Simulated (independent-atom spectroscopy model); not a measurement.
**X-ray reflectivity of Nb₂O₅ / Ni / InP**

Calculated: specular X-ray reflectivity by Parratt recursion with Névot-Croce roughness and Henke factors; no beam divergence or background; θ is the grazing angle of incidence, not 2θ. Photon energy 8047.8 eV; layers from the top.

```csv
layer,density (g/cm³),thickness (nm),roughness of its top (nm)
Nb₂O₅,4,21.6,0.37
Ni,8.5,2.17,0.13
InP,4.81,substrate,0.11
```

(θ (°), log₁₀ R): (0.090, -0.01), (0.130, -0.02), (0.170, -0.03), (0.210, -0.04), (0.250, -0.07), (0.290, -0.25), (0.330, -1.08), (0.370, -0.82), (0.410, -1.48), (0.450, -2.40), (0.490, -1.47), (0.530, -1.50), (0.570, -2.08), (0.610, -2.90), (0.650, -2.03), (0.690, -1.91), (0.730, -2.21), (0.770, -3.05), (0.810, -2.67), (0.850, -2.30), (0.890, -2.37), (0.930, -2.83), (0.970, -3.38), (1.010, -2.82), (1.050, -2.64), (1.090, -2.81), (1.130, -3.39), (1.170, -3.55), (1.210, -3.07), (1.250, -3.00), (1.290, -3.27), (1.330, -3.96), (1.370, -3.78), (1.410, -3.39), (1.450, -3.40), (1.490, -3.77), (1.530, -4.65), (1.570, -4.10), (1.610, -3.78), (1.650, -3.86)

The reflectivity stays below one half from 0.33° on. Away from its ends the grid shows 8 minima deeper than 0.02 in log₁₀ R, and log₁₀ R is -3.9 at 1.65°.
